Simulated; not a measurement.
An input and the part of its output that reports the observables at the nuclei.

The cell is a computed structure from the Materials Project (it need not be an observed phase), atoms as given.

```yaml
crystal:
  lattice:
    - [6.3685286131, 0.0, 0.0]
    - [-3.1842643066, 5.5153075637, 0.0]
    - [0.0, 0.0, 10.67332217]
  atoms:
    - { symbol: Na, position: [0.0, 0.0, 0.5] }
    - { symbol: Mg, position: [0.99870766, 0.49935383, 0.0] }
    - { symbol: Mg, position: [0.00232919, 0.501164595, 0.5] }
    - { symbol: Mg, position: [0.50064617, 0.00129234, 0.0] }
    - { symbol: Mg, position: [0.498835405, 0.99767081, 0.5] }
    - { symbol: Mg, position: [0.50064617, 0.49935383, 0.0] }
    - { symbol: Mg, position: [0.498835405, 0.501164595, 0.5] }
    - { symbol: Mg, position: [0.16803652, 0.83196348, 0.24954916] }
    - { symbol: Mg, position: [0.16803652, 0.83196348, 0.75045084] }
    - { symbol: Mg, position: [0.16803652, 0.33607304, 0.24954916] }
    - { symbol: Mg, position: [0.16803652, 0.33607304, 0.75045084] }
    - { symbol: Mg, position: [0.66392696, 0.83196348, 0.24954916] }
    - { symbol: Mg, position: [0.66392696, 0.83196348, 0.75045084] }
    - { symbol: Mg, position: [0.6666666667, 0.3333333333, 0.25228153] }
    - { symbol: Mg, position: [0.6666666667, 0.3333333333, 0.74771847] }
    - { symbol: Sn, position: [0.0, 0.0, 0.0] }
kpoints:
  mp_grid: { grid: [6, 6, 3] }
scf:
  occupations: { method: fermi_dirac, width: 0.05 }
hamiltonian:
  xc: r2scan
  pseudopotentials: { kind: paw, frozen_core: stored }
output:
  forces: true
  stress: true
  populations: true
  efg: { quadrupole_moments_barn: { Na: 0.104, Mg: 0.1994, Sn: -0.132 } }
```

The quadrupole moment typed for Sn is that of the 23.9 keV Mössbauer state of ¹¹⁹Sn; the ground state has I = 1/2 and no quadrupole moment.

```sh
dft run input.yaml --threads 1 --pin off --max-ram 3072MiB --backend cpu --events-out ev --progress --plain --runs-dir out
```

Of the output, the block on the nuclei alone is shown; the set-up, the SCF iterations, energies, forces and stress are cut. One atom of each set with nearly equal values is shown.

```
--- PAW observables at the nuclei: V_zz in 10²¹ V/m², potentials from the cell's mean, atoms counted from 1 ---
  atom   1  Na V_zz =    +0.074280   η = 0.0000   by run symmetry: allowed   C_q = +0.1868 MHz
            electrostatic potential = -977.503909 V   contact ρ = none
  atom   2  Mg V_zz =    +0.289865   η = 0.5832   by run symmetry: allowed   C_q = +1.3976 MHz
            electrostatic potential = -1099.656678 V   contact ρ = none
  atom   3  Mg V_zz =    -0.341522   η = 0.7004   by run symmetry: allowed   C_q = -1.6466 MHz
            electrostatic potential = -1099.822664 V   contact ρ = none
  atom   8  Mg V_zz =    +0.377150   η = 0.8104   by run symmetry: allowed   C_q = +1.8184 MHz
            electrostatic potential = -1099.747643 V   contact ρ = none
  atom  14  Mg V_zz =    +0.167907   η = 0.0000   by run symmetry: allowed   C_q = +0.8096 MHz
            electrostatic potential = -1099.846772 V   contact ρ = none
  atom  16  Sn V_zz =    +4.016479   η = 0.0000   by run symmetry: allowed   C_q = -12.8196 MHz
            electrostatic potential = -8167.056398 V   contact ρ = none
```

The run took 35 s of wall time (35 s of CPU time) and 1.4 GiB at its peak, on 1 thread of AMD EPYC 9R45 (Zen 5) (x86_64; 16 cores open to the job, memory cap 3.0 GiB, no GPU), a shared host with a load of 0.4 a core.

The run finds no gap above 0.1 eV (a metal, or nearly one), so the gradients can move by 10 % or more with the k-mesh. Without spin–orbit coupling (the program notes it for Sn) the gradients can shift by some per cent, and by up to a factor of two, as the program warns.
